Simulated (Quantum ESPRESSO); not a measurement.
## ¹¹⁹Sn Mössbauer quadrupole splitting in SnPbF$_{4}$

```
CELL_PARAMETERS angstrom
      4.36847     0.00000     0.00000
      0.00000     4.36847     0.00000
      0.00000     0.00000    11.08537
ATOMIC_POSITIONS crystal
  Sn 0.00000 0.50000 0.14284
  Sn 0.50000 0.00000 0.85716
  Pb 0.00000 0.50000 0.61892
  Pb 0.50000 0.00000 0.38108
  F  0.00000 0.50000 0.33424
  F  0.50000 0.00000 0.66576
  F  0.50000 0.50000 0.50000
  F  0.00000 0.00000 0.50000
  F  0.00000 0.00000 0.20140
  F  0.50000 0.50000 0.20140
  F  0.50000 0.50000 0.79860
  F  0.00000 0.00000 0.79860
```
The geometry is a computed Materials Project entry, not a measured one. It is SnPbF4 in P4/nmm; whether this form has been observed was not checked. Stability against distortions was not tested. Forces on the atoms reach 0.16 eV/Å at this level.

Cores are frozen. Against all-electron runs on small test molecules, this scheme's |Vzz| missed by −6 to +4 % (−29 % in KF) on F. Sn, Pb had no test against all-electron runs. Spin–orbit coupling is left out, a limit on Sn, Pb.

Which quadrupole splittings follow from the PAW reconstruction of the field gradient on a scalar-relativistic PBE ground state (a modified build of Quantum ESPRESSO, JTH datasets) (22.5 Ha, k-mesh 5×5×2 through Γ), with |Q| = 0.132 barn for the excited I = 3/2 Mössbauer level and E_γ = 23.875 keV? Use Δ = ½|eQVzz|(1 + η²/3)^½ c/E_γ, as seen without magnetic splitting.


```tsv
site	Vzz (10²¹ V/m²)	η	Δ (mm/s)
Sn (atoms 1, 2)	-19.26	0.00	1.60
```
